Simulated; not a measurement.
Input file for the program:

Input:
```yaml
crystal:
  lattice:
    - [1.7759999493, 0.0, 0.0]
    - [-0.8879999746, 1.5380610732, 0.0]
    - [0.0, 0.0, 26.0]
  periodic: [true, true, false]
  atoms:
    - { symbol: B, position: [0.0, 0.0, 0.5] }
kpoints:
  mp_grid: { grid: [18, 18, 1] }
hamiltonian:
  xc: r2scan
  dispersion: d4
  pseudopotentials: { kind: paw }
scf:
  occupations: { method: gaussian, width: 0.05 }
relax:
  f_tol: 0.02
  max_steps: 150
  cell: {}
output:
  eigenvalues: true
```

Output (shortened):

```
Pseudopotential: B, paw, valence charge 3
Functional definition: r2SCAN
Crystal: 1 atoms, lattice volume = 71.022 Å³
Basis set: ecut = 500 eV, 1853 PW (Γ), exchange–correlation on 60×60×768 points (64 copies of the dense FFT grid, shifted against one another)
Bands: 6, of which v1, the nominal top of the filled ones, is band 2 counted from 1 (1 counted from 0)
Symmetry: 24 space group operations
Space group: P6/mmm (ITA 191), of the structure as read, at distance tolerance 4.1e-5 Å
k-points: 37 of 324
SCF 1 converged in 6 iterations: F = -155.735831 eV  dr2 = 4.04e-9
relax step   1: F+E_penalty+E_count = -155.73583142 eV  Δ(F+E_penalty+E_count) = +0.000e0 eV  max|allowed force component| = 0.000e0 eV/Å  Δτ_max = 0.0000 Å  P = -11.256 N/m  Ω = 71.022 Å³  fix = [c, alpha, beta]  reactions: c  0.000 N/m  (6 SCF iters, dr2 …
Crystal: 1 atoms, lattice volume = 68.476 Å³
Basis set: ecut = 500 eV, 1781 PW (Γ), exchange–correlation on 60×60×768 points (64 copies of the dense FFT grid, shifted against one another)
SCF 2 converged in 6 iterations: F = -155.791450 eV  dr2 = 8.40e-11
relax step   2: F+E_penalty+E_count = -155.79145025 eV  Δ(F+E_penalty+E_count) = -5.562e-2 eV  max|allowed force component| = 0.000e0 eV/Å  Δτ_max = 0.0000 Å  P = -6.791 N/m  Ω = 68.476 Å³  energy of the carried Pulay correction = +2.456e-5 eV  fix = [c, …
Crystal: 1 atoms, lattice volume = 64.859 Å³
Basis set: ecut = 500 eV, 1613 PW (Γ), exchange–correlation on 60×60×768 points (64 copies of the dense FFT grid, shifted against one another)
SCF 3 converged in 6 iterations: F = -155.816995 eV  dr2 = 2.34e-10
relax step   3: F+E_penalty+E_count = -155.81699546 eV  Δ(F+E_penalty+E_count) = -2.555e-2 eV  max|allowed force component| = 0.000e0 eV/Å  Δτ_max = 0.0000 Å  P = +1.293 N/m  Ω = 64.859 Å³  energy of the carried Pulay correction = +6.104e-5 eV  fix = [c, …
Crystal: 1 atoms, lattice volume = 65.418 Å³
Basis set: ecut = 500 eV, 1649 PW (Γ), exchange–correlation on 60×60×768 points (64 copies of the dense FFT grid, shifted against one another)
SCF 4 converged in 4 iterations: F = -155.817777 eV  dr2 = 3.02e-8
relax step   4: F+E_penalty+E_count = -155.81777711 eV  Δ(F+E_penalty+E_count) = -7.817e-4 eV  max|allowed force component| = 0.000e0 eV/Å  Δτ_max = 0.0000 Å  P = -0.110 N/m  Ω = 65.418 Å³  energy of the carried Pulay correction = +5.528e-5 eV  fix = [c, …
Crystal: 1 atoms, lattice volume = 65.374 Å³
SCF 5 converged in 4 iterations: F = -155.817783 eV  dr2 = 3.20e-10
relax step   5: F+E_penalty+E_count = -155.81778345 eV  Δ(F+E_penalty+E_count) = -6.332e-6 eV  max|allowed force component| = 0.000e0 eV/Å  Δτ_max = 0.0000 Å  P = -0.001 N/m  Ω = 65.374 Å³  energy of the carried Pulay correction = +5.573e-5 eV  fix = [c, …
Crystal: 1 atoms, lattice volume = 65.374 Å³
Mixer restart at iter 5: flushing history
SCF 6 converged in 6 iterations: F = -155.817748 eV  dr2 = 1.05e-16
relax step   6: F+E_penalty+E_count = -155.81774836 eV  Δ(F+E_penalty+E_count) = +3.508e-5 eV  max|allowed force component| = 0.000e0 eV/Å  Δτ_max = 0.0000 Å  P = -0.003 N/m  Ω = 65.374 Å³  fix = [c, alpha, beta]  reactions: c  0.000 N/m  stress off target by …
SCF converged after 6 iterations
Stability not checked: this state was not tested for a lower state beside it, because too few of the mixer's solves of this state at the end of the SCF gave a …
an eigenvalue changed by more than its tolerance at an iteration that met the thresholds in force, so the SCF went on 2 times, its first undamped step at …
Free energy (F): -155.817748 eV
Harris-Foulkes:  -155.817748 eV  (|F-HF|=1.14e-13)
Internal energy: -155.816916 eV  (E = F + TS)
E sigma→0 (E₀):  -155.817332 eV
Entropy (-TS):   -0.000832 eV (-0.832 meV/atom)
Fermi energy:    -3.578459 eV
--- Per-component energies (eV) ---
  E_band       = -38.633813
  E_kinetic    = 50.846154
  E_local      = -1937.925727  (includes V_loc(G=0)·N_el)
  E_nonlocal   = 10.336425
  E_hartree    = 940.063512
  E_xc         = -31.277787
  E_vxc        = -41.334096  (∫ρ·V_xc dr)
  E_paw        = -80.079683  (= ΣΔE_a)
  E_vpaw       = -2.811812  (= ΣTr[D̂ρ^β])
  E_aug_tail   = -0.000002  (compensation charges beyond the density's cutoff)
  E_vtau       = 2.128220  (kinetic-family band-sum trace: ∫τ·v_τ [+ j·A + Jᵃ·Aᵃ] dr)
  E_ewald      = 892.275207
  E_disp       = -0.036574  (pairwise vdW)
  E_core_change = -0.018442  (= ΣΔE_core)
  E_smearing   = -0.000832  (= −TS)
  E_closure    = 0.000000  (closes the sum)
  Σ components = -155.817748   (vs F -155.817748, Δ=0.00e0)
--- Forces (eV/Å), atoms counted from 1 ---
  atom   1  B      0.00000000     0.00000000     0.00000000
  max |Σ_I F_I| component: 0.0 eV/Å
--- 2D stress c σ (N/m, compression-positive) ---
       -0.002676       0.000000       0.000000
        0.000000      -0.002676       0.000000
        0.000000       0.000000       0.000000
  P = ½ c Tr σ = -0.0027 N/m
--- Band table (eV; the first three rows and the last of 37) ---
  k-point 0: bands = ["-21.8845", "-11.8870", "-1.0494 (-1.0494°)", "-0.0432 (-0.0695°)", "0.4285", "0.7063"]
  k-point 1: bands = ["-21.7324", "-11.6689", "-0.8446 (-0.8447°)", "0.1700 (0.1437°)", "0.6406", "0.9195"]
  k-point 2: bands = ["-21.2776", "-11.0157", "-0.2321 (-0.2322°)", "0.8095 (0.7832°)", "1.2769", "1.5590"]
  k-point 36: bands = ["-7.1514", "-7.1514", "5.8573", "5.9940", "15.6180", "15.6180"]
  ° read free of the cell's end (the report's vacuum.weakly_bound_levels)
--- Relaxed structure (5 steps of the walk, 5 accepted, 1 SCFs on fresh bases) ---
  F+E_penalty+E_count = -155.81774836 eV   max|allowed force component| = 0.000e0 eV/Å   (the final SCF, on the basis selected at the relaxed cell)
  cell:  # Å, volume = 65.3741 Å³
    - [1.703926991750558, -2.7696045477181674e-11, 8.716125032638029e-98]
    - [-0.8519634958512935, 1.475644061063829, -8.34202216431899e-99]
    - [1.276009331760603e-96, 5.956874495422194e-97, 26.0]
  atoms:
    - { symbol: B, position: [0.0, 2.598852441411225e-113, 0.49999999999999994] }
```

Cost: very roughly 40 core-seconds on shared cores.

The layer was typed in or built on a layer type; whether it exists free-standing was not checked. It is flat by the symmetry kept. The r²SCAN+D4 relaxation kept the symmetry of its start; its stability against distortions is not shown here.

Potentials: the later of the program's two PAW sets.

The program is a plane-wave DFT code.
